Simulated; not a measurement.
Recipe of this trial structure of Al₃SiNO: species swapped into a database cell of LaMnAlNi3 (P-6m2, No. 187), with O on the La sites, Si on the Mn sites, N on the Al sites and Al on the Ni sites. Lengths were set from tabulated atomic sizes, so they are only a guess.

```xyz
6
Lattice="5.0696 0.0000 0.0000 -2.5348 4.3904 0.0000 0.0000 0.0000 3.8027" Properties=species:S:1:pos:R:3 pbc="T T T"
Al    2.5348    0.0045    1.9014
Al    3.7983    2.1930    1.9014
Al    1.2713    2.1930    1.9014
Si    2.5348    1.4635    0.0000
N     0.0000    2.9269    0.0000
O     0.0000    0.0000    0.0000
```

Method: DFT PBE, scalar-relativistic, plane waves, PAW. Cutoff 420 eV, Gaussian smearing, Γ-centred meshes. Cell and atoms relax first on a coarse mesh and then on a finer one. In between, the cell is made exact in the group found at 0.06 Å. In metals the finer mesh still leaves noise of several meV/atom or more. The steps can't lower the symmetry of their start. Collinear spin is switched on along the way, since trial moments persisted in a coarse test.

A guess keeps its type if space group and coordination stay and the shape of the cell changes little (axis ratios within about 15 %, angles within 6°); the volume may change.

Problem. Does this structure survive the relaxation?

Solution. It doesn't keep its type. The symmetry stays P-6m2 (No. 187). The volume per atom grows by 7.1 %, from 14.1 to 15.1 Å³. The shortest distance goes from 2.40 Å (Al–Si) to 2.09 Å (Al–N). The ratio c/a of the conventional cell changes by a factor of 0.62. Counting neighbours within 15 % of an atom's shortest distance, the start has Al 8, N 6, O 18, Si 6 and the end Al 2, N 6, O 2, Si 6. 

```cif
data_structure
_symmetry_space_group_name_H-M 'P-6m2'
_symmetry_Int_Tables_number 187
_cell_length_a 6.0818
_cell_length_b 6.0818
_cell_length_c 2.8289
_cell_angle_alpha 90.000
_cell_angle_beta 90.000
_cell_angle_gamma 120.000
_cell_volume 90.62
loop_
_atom_site_label
_atom_site_type_symbol
_atom_site_symmetry_multiplicity
_atom_site_Wyckoff_symbol
_atom_site_fract_x
_atom_site_fract_y
_atom_site_fract_z
_atom_site_occupancy
Al1 Al 3 k 0.47977 0.95955 0.50000 1
Si1 Si 1 e 0.66667 0.33333 0.00000 1
N1 N 1 c 0.33333 0.66667 0.00000 1
O1 O 1 a 0.00000 0.00000 0.00000 1
```

The last run used collinear spin, a 6×6×14 mesh (in the run's order of axes) for its 6-atom cell and Gaussian smearing of 0.10 eV. The magnetic state reached may not be the lowest. A structure relaxed within its symmetry needn't be a true minimum. Another cell of Al3SiNO relaxed alike but without spin, in P2/m, lies 1.08 eV/atom lower, so this cell isn't the stable form at this level.

Wall-clock times with 6 atoms in the input, where recorded: PBE single point (3 runs), 3 to 17 s each; PBE cell relaxation (4 runs), 21 s to 3.4 min each. They ran on one thread of Arm Neoverse V2. Launch command: `dft run input.yaml --threads 1 --pin off --max-ram 2560MiB --backend cpu --events-out ev --progress --plain --runs-dir out`. Each time covers all that its run computed. The hosts were shared, so the times are rough. The program was a development build.
